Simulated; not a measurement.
**How far is this TmN from the hull?**

These are results of DFT PBE, scalar-relativistic, plane waves, PAW, and for the lanthanide a 4f-in-core norm-conserving potential, in the program, not measurements. All cells share a 690 eV cutoff and Γ-centred k meshes spaced at most about 0.3 Å⁻¹ (2π included). No spin polarisation.

Energies over the elements count from the elements' standard structures at the same level (N₂ as a molecule), with no fitted energy shifts.

These are static total energies at zero pressure.

The competitors are the elements and 1 reference phase of this chemical system (from databases or known types: TmN), relaxed at the same level; other known phases may be missing.

The candidate was reached from: BeS type (F-43m).

Space group F-43m (No. 216). a = 5.163 Å, b = 5.163 Å, c = 5.163 Å, α = 90.00°, β = 90.00°, γ = 90.00°
```json
{"atom": "Tm", "site": "4c", "symmetry": "-43m", "x": "0.2500", "y": "0.2500", "z": "0.2500"}
{"atom": "N", "site": "4a", "symmetry": "-43m", "x": "0.0000", "y": "0.0000", "z": "0.0000"}
```

Task: Where does it stand against these competitors?

Result: Not the lowest form: another structure of the same formula lies lower. Its formation energy is -1.549 eV/atom. The lowest competing phase at this composition is this:

| phase | space group | source | share of atoms | ΔE_f (eV/atom) |
| --- | --- | --- | --- | --- |
| TmN | Fm-3m (No. 225) | Materials Project | 1.0000 | -1.803 |

The candidate lies 0.25 eV/atom above this phase. The candidate matches no cell in the subsets of the Crystallography Open Database and the Materials Project at hand. The margin is far too high for a likely synthesis. It has the zinc blende type.

The lanthanide is trivalent by construction, without f bands, f moments or other valences. The reference runs of the other elements, and any phases without the lanthanide, used 420 eV, which shifts energies against them by under 10 meV/atom. The lanthanide's reference is the lowest of its hcp, dhcp and fcc cells.
